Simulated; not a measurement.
# How far is this In2Sb from the hull?

Method: DFT PBE, scalar-relativistic, plane waves, PAW. Settings: cutoff 420 eV, Γ-centred meshes spaced at most about 0.3 Å⁻¹, and about 0.25 Å⁻¹ or finer for metals (2π included), Gaussian smearing. No spin polarisation.

Formation energies are uncorrected and refer to the elements' standard structures at the same level.

These are static total energies at zero pressure. These runs have no spin–orbit coupling, which can matter for Sb.

The competitors are the elements and 5 reference phases of this chemical system (from databases or known types: In2Sb, In3Sb, In5Sb3, InSb, InSb3), relaxed at the same level; other known phases may be missing.

The candidate was reached from: ZnCl2 type (P4_2/nmc).

```cif
data_structure
_symmetry_space_group_name_H-M 'P 1'
_symmetry_Int_Tables_number 1
_cell_length_a 3.2241
_cell_length_b 3.2241
_cell_length_c 16.6511
_cell_angle_alpha 90.000
_cell_angle_beta 90.000
_cell_angle_gamma 90.000
_cell_volume 173.09
loop_
_atom_site_label
_atom_site_type_symbol
_atom_site_fract_x
_atom_site_fract_y
_atom_site_fract_z
_atom_site_occupancy
In1 In 0.00000 0.50000 0.16950 1
In2 In 0.00000 0.50000 0.66950 1
In3 In 0.50000 0.00000 0.33050 1
In4 In 0.50000 0.00000 0.83050 1
Sb1 Sb 0.00000 0.00000 0.00000 1
Sb2 Sb 0.50000 0.50000 0.50000 1
```

The lowest competing mixture at this composition:

```json
{"phase": "In", "space group": "-", "source": "element", "share of atoms": "0.3333", "ΔE_f (eV/atom)": "-0.0017"}
{"phase": "InSb", "space group": "F-43m (No. 216)", "source": "COD", "share of atoms": "0.6667", "ΔE_f (eV/atom)": "-0.128"}
```

The lowest database cell of In (-0.0017) lies slightly below the reference, hence the non-zero entry.

**Question.** What are the hull's energy here, the candidate's formation energy and its margin?

**Answer.** The hull lies at -0.086 eV/atom, the weighted sum of the last column. The candidate has 0.059 eV/atom, which is 145 meV/atom above it (144 meV/atom from unrounded values). The candidate matches no cell in the subsets of the Crystallography Open Database and the Materials Project at hand. It is metastable at best. Whether it is a true minimum wasn't tested by phonons.
